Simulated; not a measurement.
Ni₂Si (Co2Si type, space group Pnma)

```xyz
12
Lattice="4.9156 0.0000 0.0000 0.0000 3.6982 0.0000 0.0000 0.0000 7.0080" Properties=species:S:1:pos:R:3 pbc="T T T"
Ni     2.6654     0.9246     5.5539
Ni     0.2076     0.9246     4.9581
Ni     2.2502     2.7737     1.4541
Ni     4.7080     2.7737     2.0499
Ni     0.8430     0.9246     0.4224
Ni     3.3008     0.9246     3.0816
Ni     4.0727     2.7737     6.5856
Ni     1.6149     2.7737     3.9264
Si     3.4817     0.9246     0.7948
Si     1.0238     0.9246     2.7092
Si     1.4340     2.7737     6.2132
Si     3.8918     2.7737     4.2988
```

The slice is a (1 0 -1) plane (indices of the conventional cell) through the point (0.708, 0.250, 0.113) (fractional), spanned by u = [010] and v = [101] in vectors of this cell: u (3.70 Å) and v (8.56 Å, at 90° to u). It covers one period; positions are fractions (u, v).

These are PBEsol (plane waves to 420 eV, PAW, scalar-relativistic) values and carry that method's errors. k mesh 8×10×6. Near the nuclei the fields are pseudised (PAW); where an atom keeps semicore shells as valence, they peak there. Ni2Si is run without spin polarisation. Ni2Si was relaxed with its symmetry unable to fall. Relaxed Ni2Si has the space group of a phase filed in the COD or a table of measured cells, and wasn't matched to it further.

Task: Predict the map of the electrostatic potential energy of an electron, from the cell's mean on the slice.

Result: 
```tsv
v \ u	0.00	0.20	0.40	0.60	0.80
0.92	x	5.3	11.1	11.1	5.3
0.83	8.2	11.8	11.1	11.1	11.8
0.75	x	x	x	x	x
0.67	x	8.7	x	x	8.7
0.58	11.3	12.5	7.1	7.1	12.5
0.50	8.5	10.9	x	x	10.9
0.42	5.8	10.7	9.4	9.4	10.7
0.33	x	9.1	11.1	11.1	9.1
0.25	9.8	10.2	x	x	10.2
0.17	11.9	10.5	x	x	10.5
0.08	x	5.1	9.8	9.8	5.1
0.00	x	x	11.5	11.6	x
```

Values: electrostatic potential energy of an electron, from the cell's mean, in eV. Points within 1 Å of a nucleus are blanked (x), as the pseudised field means little there. The zero, the cell's mean, hangs on the PAW cores.
